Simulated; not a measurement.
# CdIn: what symmetry allows forces and stress to be

```xyz
2
Lattice="3.1886 0.0000 0.0000 -1.5943 2.7614 0.0000 0.0000 0.0000 5.5147" Properties=species:S:1:pos:R:3 pbc="T T T"
Cd    0.0000    0.0000    2.8529
In    1.5943    0.9205   -0.0955
```

The calculation used an electronic-structure code, DFT PBEsol, scalar-relativistic, plane waves, PAW.

Settings: cutoff 420 eV, Γ-centred mesh 15×15×8 on the computed 2-atom cell, Gaussian smearing of 0.10 eV; no spin polarisation.

This distorted cell has space group P3m1, with 6 operations.

**Question.** Without a calculation: in which directions can each atom feel a force?

**Answer.** A force must be left unchanged by every operation that keeps its atom in place, so it lies in the space that those operations leave fixed. Atoms that the group maps onto each other feel forces of one size.
```json
{"atom": "Cd1", "site symmetry": "3m.", "operations at the site": "6", "equivalent to atom": "1", "allowed force (Cartesian)": "along (0.00, 0.00, 1.00)"}
{"atom": "In2", "site symmetry": "3m.", "operations at the site": "6", "equivalent to atom": "2", "allowed force (Cartesian)": "along (0.00, 0.00, 1.00)"}
```

That leaves 2 independent force components of 6, tied by 1 condition that the forces sum to zero, so 1 remains. A relaxation in this cell that keeps the symmetry moves the atoms in these directions alone.

**Question.** And the stress tensor?

**Answer.** It must be invariant under the point group, which leaves 2 independent components: yz, xz, xy vanish; xx = yy.

**Question.** Do the computed values obey this?

**Answer.** Yes. Forces (eV/Å):
```
Cd1  0.000  0.000 -0.397
In2  0.000  0.000  0.397
```

Stress (GPa, compression positive, xx yy zz yz xz xy): -0.29 -0.29 -0.92 0.00 0.00 0.00. The program imposes the same operations on density, forces and stress, so this confirms the analysis and is no independent test of the calculation.

Cost: the PBEsol single point behind this (2 atoms in its input) took 12 s of wall time on one thread (processor not recorded). The program was a development build.
